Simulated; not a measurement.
## Zn₅S and its competing phases

Computed with an electronic-structure code, DFT PBE, scalar-relativistic, plane waves, PAW. Settings: cutoff 420 eV, Γ-centred meshes spaced at most about 0.3 Å⁻¹, and about 0.25 Å⁻¹ or finer for metals (2π included), Gaussian smearing. No spin polarisation.

Formation energies are uncorrected and refer to the elements' standard structures at the same level.

All energies are static (0 K, no zero-point motion). The reference form of S is held partly by dispersion forces, which this level lacks.

The competitors are the elements and 3 reference phases of this chemical system (from databases or known types: ZnS, ZnS2, ZnS3), relaxed at the same level; other known phases may be missing.

The candidate was reached from: MgCd5 type (P-62m).

```yaml
crystal:
  lattice:
    - [4.55123, 0.00000, 0.00000]
    - [-2.27562, 3.94148, 0.00000]
    - [0.00000, 0.00000, 5.73589]
  atoms:
    - { symbol: Zn, position: [0.00000, 0.33160, 0.00000] }
    - { symbol: Zn, position: [0.66840, 0.66840, 0.00000] }
    - { symbol: Zn, position: [0.33160, 0.00000, 0.00000] }
    - { symbol: Zn, position: [0.66667, 0.33333, 0.50000] }
    - { symbol: Zn, position: [0.33333, 0.66667, 0.50000] }
    - { symbol: S, position: [0.00000, 0.00000, 0.50000] }
```

**Question.** Where does it stand against these competitors?

**Answer.** Not stable. Its formation energy is 0.135 eV/atom. The lowest competing mixture at this composition is this:

| phase | space group | source | share of atoms | ΔE_f (eV/atom) |
| --- | --- | --- | --- | --- |
| Zn | - | element | 0.6667 | -0.0039 |
| ZnS | F-43m (No. 216) | COD | 0.3333 | -0.822 |

The lowest database cell of Zn (-0.0039) lies slightly below the reference, hence the non-zero entry.

The mixture lies at -0.277 eV/atom, and the candidate lies 0.41 eV/atom above it. The candidate matches no cell in the subsets of the Crystallography Open Database and the Materials Project at hand. A phase this far over the hull is unlikely to be made.
